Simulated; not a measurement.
A starting guess for LiF:

```yaml
crystal:
  lattice:
    - [0.00000, 2.00865, 2.00865]
    - [2.00865, 0.00000, 2.00865]
    - [2.00865, 2.00865, 0.00000]
  atoms:
    - { symbol: Li, position: [0.00000, 0.00000, 0.00000] }
    - { symbol: F, position: [0.50000, 0.50000, 0.50000] }
```

Task: What pressure does PBEsol (plane waves, PAW) find here?

Result: -0.5 GPa.

Task: Cell and atoms are relaxed under the start's symmetry. What changes?

Result: The volume shrinks by 0.7 % and the energy changes by 0 meV/atom; space group Fm-3m. Structure at the end of this first relaxation, on a 10×10×10 k-mesh:
```yaml
crystal:
  lattice:
    - [0.00000, 2.00390, 2.00390]
    - [2.00390, 0.00000, 2.00390]
    - [2.00390, 2.00390, 0.00000]
  atoms:
    - { symbol: Li, position: [0.00000, 0.00000, 0.00000] }
    - { symbol: F, position: [0.50000, 0.50000, 0.50000] }
```

The cell was relaxed with PBEsol under the symmetry of its start.

Potentials: the later of the program's two PAW sets.
